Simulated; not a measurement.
## MoS2 with Zr replacing Mo: which input changes reach the field gradients?

Cell: a supercell of MoS2 (space group P6_3/mmc) built from an entry of the Crystallography Open Database (COD), with all atoms left at the host's positions.

Space group P-6m2 (No. 187); a = 9.5070, c = 12.3240 Å, γ = 120.00°.

```
site  Wyckoff  site symmetry       x       y       z
  Zr       1a           -6m2  0.0000  0.0000  0.0000
 Mo2       6l            m..  0.0000  0.3333  0.0000
 Mo6       1c           -6m2  0.3333  0.6667  0.0000
 Mo8       1e           -6m2  0.6667  0.3333  0.0000
Mo10       3k            mm2  0.1111  0.8889  0.5000
Mo12       3k            mm2  0.1111  0.5556  0.5000
Mo14       3k            mm2  0.4444  0.2222  0.5000
 S19       2g            3m.  0.0000  0.0000  0.3730
 S20      12o              1  0.0000  0.3333  0.3730
 S24       2h            3m.  0.3333  0.6667  0.3730
 S26       2i            3m.  0.6667  0.3333  0.3730
 S28       6n            .m.  0.1111  0.8889  0.8730
 S30       6n            .m.  0.1111  0.5556  0.8730
 S32       6n            .m.  0.4444  0.2222  0.8730
```

One atom of each set is listed.

Reference run. Method: Kohn–Sham DFT, PBE, plane waves and PAW, scalar-relativistic, 420 eV cutoff, Γ-centred 3×3×2 k-points, Fermi–Dirac smearing 0.01 eV.

It gives V_zz (10²¹ V/m²) Zr -8.59 (η 0.00), S28 -8.18 (η 0.49), Mo10 -7.39 (η 0.00), among others. Each of these runs changes the input as listed (caps on SCF iterations aside):

A. scf.lower_state_search: not typed → off; scf.convergence.dr2_threshold: not typed → 1e-06; scf.initial_density.chi_scale: not typed → 0.3
B. total_charge: not typed → 1; hamiltonian.hubbard: not typed → {sites: [{species: Mo, l: d, u_eff: 8.0}], double_counting: fll}; scf.initial_density.chi_scale: not typed → 0.1

Task: How does each run end, and how far do the gradients move?

Result: 

| run | Zr V_zz (η) | S28 V_zz (η) | Mo10 V_zz (η) | largest change of a gradient tensor, all atoms | note |
| --- | --- | --- | --- | --- | --- |
| A | -8.59 (0.00) | -8.18 (0.49) | -7.39 (0.00) | 0.00 | converged |
| B | -9.69 (0.00) | -6.52 (0.76) | -22.2 (0.03) | 20 | converged; cell charge +1 on a uniform background; odd number of electrons without spin polarisation |

Run B moves them most, on Mo2 (V_zz from -6.22 to -26.4).

Run B changes total_charge, hamiltonian.hubbard together, so the table can't tell their shares apart.

On the reference run: The run isn't spin-polarised, and a state with spin may lie lower. The defect repeats with the cell of 54 atoms, so it feels its images: sites between two images don't show the values beside a lone defect, and zeros or small values of η there can come from the images' arrangement. Mo and S carry a gradient in the pure host already, so the values there aren't the defect's effect alone. The defect cell has no gap above 0.1 eV on its mesh, so the values can hang on the smearing and the k-mesh. Without spin–orbit coupling (the program notes it for Mo and Zr) the gradients can shift by some per cent, and by up to a factor of two, as the program warns. The neighbours have not yet relaxed around the defect (largest force 1.5 eV/Å), so a real crystal will differ.

Time and hardware: 3 timed runs behind this (inputs of 54 atoms) took 49 to 84 s of wall time each, on 4 threads of Intel Xeon 6975P-C (Granite Rapids). Launch command: `dft run input.yaml --threads 4 --pin off --max-ram 8192MiB --backend cpu --events-out ev --progress --plain --runs-dir out`. The machines were shared with other jobs. The program was a development build.
